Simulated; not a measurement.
An input:

Input:
```yaml
crystal:
  lattice:
    - [3.6020984517, 0.0, 0.0]
    - [-1.8010492259, 3.1195087661, 0.0]
    - [0.0, 0.0, 5.5700609651]
  atoms:
    - { symbol: Y, position: [0.3333333333, 0.6666666667, 0.75] }
    - { symbol: Y, position: [0.6666666667, 0.3333333333, 0.25] }
kpoints:
  mp_grid: { grid: [13, 13, 8] }
basis: { xc_grid: 2 }
hamiltonian:
  xc: pbesol
  pseudopotentials: { kind: paw }
scf:
  occupations: { method: gaussian, width: 0.1 }
relax:
  f_tol: 0.01
  max_steps: 60
  cell: { stress_tol: 0.008 }
output: { eigenvalues: true }
```

Task: How many symmetry operations and irreducible k-points will the run report?

Result: 24 operations, 105 of 1352 k-points.

Task: With a cutoff of 420 eV, how many plane waves at Γ?

Result: 1207.

It took roughly 18 core-seconds on shared server cores.

Space group P6_3/mmc (hcp (Mg type)). Symmetry was held in the PBEsol relaxation. The run is not spin-polarised.

Potentials: the later of the program's two PAW sets.

The program is a plane-wave DFT code.
